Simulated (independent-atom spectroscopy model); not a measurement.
# CeSi: photoelectron survey

Material: CeSi, density 5.718 g/cm³ (from a cell in the Crystallography Open Database). Simulated survey. Each area is atoms × Dirac-Hartree-Slater cross section × dipole angular factor (unpolarised light) × TPP-2M mean free path, with flat transmission and tabulated elemental binding energies, so there are no chemical shifts. The TPP-2M gap parameter is set to 0, which shortens the paths if the solid is an insulator. At this photon energy non-dipole terms are ignored and TPP-2M is extrapolated. Listed are full shells bound by more than 14 eV, with kinetic energy above 150 eV and area above 1 % of the strongest (a doublet is listed only if both partners pass the cuts on binding and kinetic energy, and then whole if its stronger partner passes 1 %); Auger lines and the 2s levels of N, O and F are left out, and shallow levels are bands in real solids.

Conditions: photon energy 5414.7 eV, 54.7° between source and analyser.

```csv
binding energy (eV),assignment,relative intensity
17.0,Ce 5p3/2,3.9
19.8,Ce 5p1/2,2.2
37.8,Ce 5s,2.7
109.0,Ce 4d,21.5
149.7,Si 2s,4.5
206.5,Ce 4p3/2,24.7
223.2,Ce 4p1/2,13.8
291.0,Ce 4s,14.0
883.8,Ce 3d5/2,60.8
902.4,Ce 3d3/2,43.8
1187.0,Ce 3p3/2,100.0
1274.0,Ce 3p1/2,54.3
1436.0,Ce 3s,46.9
1839.0,Si 1s,53.9
```

Task: How do the shares of the listed intensity compare with the atomic fractions?

Result: Ce: 86.9 % of the intensity, 50.0 % of the atoms; Si: 13.1 % of the intensity, 50.0 % of the atoms. Subshell cross sections and mean free paths differ from peak to peak.
